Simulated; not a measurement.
How far is this AlCo2 from the hull?

Computed with DFT PBE, scalar-relativistic, plane waves, PAW. Settings: cutoff 420 eV, Γ-centred meshes spaced at most about 0.3 Å⁻¹, and about 0.25 Å⁻¹ or finer for metals (2π included), Gaussian smearing. Spin is collinear in cells that carry moments; the others ran without spin or lost their moments.

Energies over the elements count from the elements' standard structures at the same level, with no fitted energy shifts.

All energies are static (0 K, no zero-point motion). Another magnetic order may lie lower.

The competitors are the elements and 6 reference phases of this chemical system (from databases or known types: Al3Co, Al5Co2, Al9Co2, AlCo, AlCo3, AlCo4), relaxed at the same level; some compounds that the Crystallography Open Database lists (Al13Co4) aren't among them, so the margin is a lower bound.

The candidate was reached from: TbRh2 type (Fd-3m).

```cif
data_structure
_symmetry_space_group_name_H-M 'Fd-3m:1'
_symmetry_Int_Tables_number 227
_cell_length_a 6.6458
_cell_length_b 6.6458
_cell_length_c 6.6458
_cell_angle_alpha 90.000
_cell_angle_beta 90.000
_cell_angle_gamma 90.000
_cell_volume 293.52
loop_
_atom_site_label
_atom_site_type_symbol
_atom_site_symmetry_multiplicity
_atom_site_Wyckoff_symbol
_atom_site_fract_x
_atom_site_fract_y
_atom_site_fract_z
_atom_site_occupancy
Al1 Al 8 a 0.50000 0.00000 0.50000 1
Co1 Co 16 d 0.12500 0.62500 0.12500 1
```

The lowest competing mixture at this composition:

```csv
phase,space group,source,share of atoms,ΔE_f (eV/atom)
Co,-,element,0.3333,-0.0005
AlCo,Pm-3m (No. 221),Materials Project,0.6667,-0.592
```

The lowest database cell of Co (-0.0005) lies slightly below the reference, hence the non-zero entry.

Task: What are the hull's energy here, the candidate's formation energy and its margin?

Result: The hull lies at -0.395 eV/atom, the weighted sum of the last column. The candidate has -0.136 eV/atom, which is at least 0.26 eV/atom above it. The candidate matches no cell in the subsets of the Crystallography Open Database and the Materials Project at hand. The margin is far too high for a likely synthesis. It has the cubic Laves (C15) type. It carries parallel moments up to 1.4 μB.
